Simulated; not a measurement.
A starting guess for Ti$_{3}$CuC$_{2}$:

```xyz
12
Lattice="3.0700 0.0000 0.0000 -1.5350 2.6587 0.0000 0.0000 0.0000 18.1000" Properties=species:S:1:pos:R:3 pbc="T T T"
Ti     1.5350     0.8862     6.6051
Ti     0.0000     1.7725    11.4949
Ti     0.0000     1.7725    15.6551
Ti     1.5350     0.8862     2.4449
Ti     0.0000     0.0000     9.0500
Ti     0.0000     0.0000     0.0000
Cu     0.0000     0.0000    13.5750
Cu     0.0000     0.0000     4.5250
C      0.0000     1.7725     7.7379
C      1.5350     0.8862    10.3621
C      1.5350     0.8862    16.7879
C      0.0000     1.7725     1.3121
```

Task: What pressure and largest force component does PBE (plane waves, PAW) find here?

Result: -3.3 GPa and 0.49 eV/Å.

Task: Cell and atoms are relaxed under the start's symmetry. What changes?

Result: The volume shrinks by 1.1 % and the energy changes by -4 meV/atom; space group P6_3/mmc. Structure at the end of this first relaxation, on a coarse k-mesh:
```xyz
12
Lattice="3.0586 0.0000 0.0000 -1.5293 2.6488 0.0000 0.0000 0.0000 18.0383" Properties=species:S:1:pos:R:3 pbc="T T T"
Ti     1.5293     0.8829     6.6184
Ti     0.0000     1.7659    11.4199
Ti     0.0000     1.7659    15.6375
Ti     1.5293     0.8829     2.4007
Ti     0.0000     0.0000     9.0191
Ti     0.0000     0.0000     0.0000
Cu     0.0000     0.0000    13.5287
Cu     0.0000     0.0000     4.5096
C      0.0000     1.7659     7.7217
C      1.5293     0.8829    10.3165
C      1.5293     0.8829    16.7408
C      0.0000     1.7659     1.2974
```

The start of the workflow was typed in or built on a structure type; neither database checked (COD, Materials Project) lists it. Whether it is the stable phase at ambient conditions was not checked. The PBE relaxation kept the symmetry of its start; whether a distortion lowers the energy is not shown. The run is not spin-polarised.

Potentials: the earlier of the program's two PAW sets.
